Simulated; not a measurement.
**MoS2 — experiment and calculation at the nuclei**

Cell of run 1: a computed structure from the Materials Project (it need not be an observed phase), taken as it stands.

Space group P6_3/mmc (No. 194); a = 3.1854, c = 13.1784 Å, γ = 120.00°.

| site | Wyckoff | site symmetry | x | y | z |
| --- | --- | --- | --- | --- | --- |
| Mo | 2b | -6m2 | 0.0000 | 0.0000 | 0.2500 |
| S | 4f | 3m. | 0.3333 | 0.6667 | 0.3677 |

One atom of each set is listed.

All runs are DFT with the program (plane waves and PAW, scalar-relativistic unless spin–orbit coupling is named, Γ-centred meshes, Fermi–Dirac smearing) in this cell. Start moments of run 1 (μB): 2 on each Mo, none on the rest.

Run 1: PBE, parallel start moments, atoms as given; 420 eV, 11×11×3 k-points, smearing 0.02 eV.
Run 2: r2SCAN, parallel start moments, at the relaxed atoms; 500 eV, 11×11×3 k-points, smearing 0.02 eV.
Run 3: LDA, parallel start moments, at the relaxed atoms; 420 eV, 11×11×3 k-points, smearing 0.02 eV.

Relaxed positions (PBE, cell held):

Mo (0.0000, 0.0000, 0.2500)
S (0.3333, 0.6667, 0.3684)

The measured V_zz are derived from measured couplings with the nuclear moments that the source uses.

**Question.** Give |V_zz| at Mo, |V_zz| at S for each run, and set them against experiment.

**Answer.** 

```
    quantity       unit  measured  run 1  run 2  run 3
|V_zz| at Mo  10²¹ V/m²      7.09   7.87   7.73   7.75
 |V_zz| at S  10²¹ V/m²      5.54   5.74   5.63   5.62
```

The runs' values of the |V_zz| at Mo lie within 2 % of one another and miss by +9 % to +11 %, so the changes tried here don't explain the miss. The runs' values of the |V_zz| at S lie within 2 % of one another and miss by +1 % to +4 %.

**Where the measured values come from.**

“Density functional theory-based electric field gradient database”, 2020, arXiv:2005.09255 quotes: |V_zz| at Mo 7.09 × 10²¹ V/m²; |V_zz| at S 5.54 × 10²¹ V/m².

The cell is a computed one and can differ from the measured cell by some per cent in volume. The runs hold the atoms at rest, while the measurements include thermal motion.

Without spin–orbit coupling (the program notes it for Mo) the gradients can shift by some per cent, and by up to a factor of two, as the program warns. Without spin–orbit coupling (the program notes it for Mo) the gradients can shift by some per cent, and by up to a factor of two, as the program warns. In run 2 the program didn't check the stability of the electronic state in full, so a lower one may lie near. In runs 1, 2, 3 the start moments die out. In run 3 the atoms aren't at the calculated equilibrium (largest force 0.49 eV/Å). The cell isn't the equilibrium one in run 3 (calculated pressure -6 GPa), and the entry's cell may itself be off.

Time and hardware: 3 timed runs behind this (inputs of 6 atoms) took 7.8 to 27 s of wall time each, on 4 threads of Intel Xeon Platinum 8259CL (Skylake/Cascade Lake). Launch command: `dft run input.yaml --threads 4 --pin off --max-ram 10240MiB --backend cpu --events-out ev --progress --plain --runs-dir out`. The hosts were shared, so the times are rough. The program was a development build.
